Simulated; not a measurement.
According to PBE (plane waves, PAW), Co₅Ge₇ in the tetragonal phase (I4mm; Pearson symbol tI24) relaxes to a = 7.638 Å, c = 5.807 Å. Against the elements it lies at -0.19 eV/atom, with no fitted shifts.

Electronic character: metallic (no gap). The magnetic state found is non-magnetic (starting moments vanished).

The start of the workflow was typed in or built on a structure type; neither database checked (COD, Materials Project) lists it. Its standing as an ambient phase is unchecked. The cell was relaxed with PBE under the symmetry of its start; whether a distortion lowers the energy is not shown. The workflow began spin-polarised and lost its moments. The references are the lowest solids computed at this level, not always the standard phases. Spin–orbit coupling is left out wherever it is not named.

Potentials: the earlier of the program's two PAW sets.
